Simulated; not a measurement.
The relaxed structure here is a generated cell of Pt: the first start was made by placing the elements on the sites of a structure type, and the end was not matched to a known phase here, so it may be hypothetical. Known forms of Pt include space group No. 225.

One stationary structure of Pt. Space group P6/mmm (No. 191), AFLOW prototype A_hP1_191_a (A_f, as in Sn). The numbers are results of PBEsol (plane waves to 420 eV, PAW, scalar-relativistic), not measurements.

```xyz
1
Lattice="2.6559 0.0000 0.0000 -1.3279 2.3001 0.0000 0.0000 0.0000 2.6480" Properties=species:S:1:pos:R:3 pbc="T T T"
Pt     0.0000     0.0000     0.0000
```

```yaml
volume_per_atom: 16.18 Å³
band_gap: no gap (metallic)
Density of states at the Fermi level: about 1.2 states/eV/atom (0.05 eV Fermi–Dirac broadening, 20×20×17 k-mesh)
shortest_distances: Pt–Pt 2.65 Å
k-mesh: 20×20×17
```

No spin polarisation in the result.

The run could not lose the symmetry of its start, so the end can be a saddle point.

It was reached from a disturbed copy of a Pm-3m (No. 221) cell (simple cubic type), against which it lies -0.37 eV/atom.
